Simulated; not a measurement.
YN (rock salt)

```
YN
1.0
    0.00000     4.90583     4.90583
    2.45292     0.00000     2.45292
    2.45292     2.45292     0.00000
N Y
2 2
Cartesian
  0.00000   0.00000   0.00000
  2.45292   4.90583   2.45292
  2.45292   2.45292   2.45292
  2.45292   4.90583   4.90583
```

The atoms are displaced by Q × the pattern below (from a DFPT mode at L = (0.5, 0.0, 0.0), largest move 1; Q in Å), at fixed cell. It is one choice among 2 degenerate patterns. (q is in reciprocal vectors of the primitive cell; the cell shown is doubled to hold the pattern.)

| atom | x | y | z |
|---|---|---|---|
| Y3 | -0.285 | 0.520 | -0.805 |
| Y4 | 0.285 | -0.520 | 0.805 |

Atoms not listed stay in place.

These are PBE (plane waves to 420 eV, PAW, scalar-relativistic) values and carry that method's errors. k mesh 6×12×12 (Γ-centred), Fermi-Dirac smearing 0.05 eV. Energies are smeared free energies. YN is run without spin polarisation. YN was relaxed with its symmetry unable to fall. ΔE is measured from the undisplaced structure.

```csv
Q (Å),ΔE (meV/cell)
-0.100,58.0
-0.067,25.7
-0.033,6.4
0.000,0.0
0.033,6.4
0.067,25.7
0.100,58.0
```

**Question.** Which DFPT wavenumber at L = (0.5, 0.0, 0.0) belongs to this mode?
(A) 301 cm⁻¹
(B) 133 cm⁻¹
(C) 545 cm⁻¹
(D) 366 cm⁻¹

**Answer.** B, 133 cm⁻¹. The curvature of the scan gives 133 cm⁻¹

(For displaced atoms, the force is minus the slope of the energy, and its curvature is a force constant, which sets phonon frequencies.)
